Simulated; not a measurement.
The relaxed structure here is a generated cell of Sn: the first start was made by placing the elements on the sites of a structure type, and the end was not matched to a known phase here, so it may be hypothetical. Known forms of Sn include space group No. 141, 227.

One stationary structure of Sn. These are PBE (plane waves to 420 eV, PAW, scalar-relativistic) values and carry that method's errors.

```
CELL_PARAMETERS angstrom
      2.21410     1.27831     1.73138
     -2.21410     1.27831     1.73138
      0.00000    -2.55662     1.73138
ATOMIC_POSITIONS crystal
  Sn 0.50000 0.50000 0.50000
```

Question: Find the space group and the Wyckoff positions (tolerance 0.01 Å).

Answer: Space group R-3m, hexagonal axes (No. 166); a = 4.428 Å, b = 4.428 Å, c = 5.194 Å, α = 90.00°, β = 90.00°, γ = 120.00°

| atom | site | symmetry | x | y | z |
|---|---|---|---|---|---|
| Sn | 3b | -3m | 0.0000 | 0.0000 | 0.5000 |

Question: Give the shortest distances between elements (the closest pairs, up to four, under 3.6 Å).

Answer: Sn–Sn 3.09 Å.

```yaml
volume_per_atom: 29.40 Å³
band_gap: no gap (metallic)
Density of states at the Fermi level: about 0.62 states/eV/atom (0.05 eV Fermi–Dirac broadening, 15×15×15 k-mesh)
```

No spin polarisation in the result.

The run could not lower the symmetry of its start; a shaken copy of this end point relaxes with PBE to P6/mmm (No. 191), 0.04 eV/atom lower.
